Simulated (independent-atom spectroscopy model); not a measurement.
**Photoelectron survey of Cs₂CaH₄**

Material: Cs₂CaH₄, density 3.133 g/cm³ (from a DFT-relaxed cell). Simulated without chemical shifts from Dirac-Slater cross sections, dipole angular factors and TPP-2M paths; analyser transmission is flat. The TPP-2M gap parameter is set to 0, which shortens the paths if the solid is an insulator. At this photon energy non-dipole terms are ignored and TPP-2M is extrapolated. Listed are full shells bound by more than 14 eV, with kinetic energy above 150 eV and area above 1 % of the strongest (a doublet is listed only if both partners pass the cuts on binding and kinetic energy, and then whole if its stronger partner passes 1 %); Auger lines and the 2s levels of N, O and F are left out, and shallow levels are bands in real solids.

Conditions: photon energy 2984.3 eV, 45° between source and analyser.

```
binding energy (eV)  assignment  relative intensity
               22.7       Cs 5s                 1.9
               25.4       Ca 3p                 1.3
               44.3       Ca 3s                 1.4
               77.5    Cs 4d5/2                18.7
               79.8    Cs 4d3/2                13.2
              161.3    Cs 4p3/2                23.8
              172.4    Cs 4p1/2                12.7
              232.3       Cs 4s                10.8
              346.2    Ca 2p3/2                 7.3
              349.7    Ca 2p1/2                 3.8
              438.4       Ca 2s                 9.5
              726.6    Cs 3d5/2               100.0
              740.5    Cs 3d3/2                69.9
             1003.0    Cs 3p3/2                90.1
             1071.0    Cs 3p1/2                45.8
             1211.0       Cs 3s                31.1
```

Question: How do the shares of the listed intensity compare with the atomic fractions?

Answer: Cs: 94.7 % of the intensity, 28.6 % of the atoms; Ca: 5.3 % of the intensity, 14.3 % of the atoms. Subshell cross sections and mean free paths differ from peak to peak. No peak is listed for H (not excited, outside the range or under the cut).
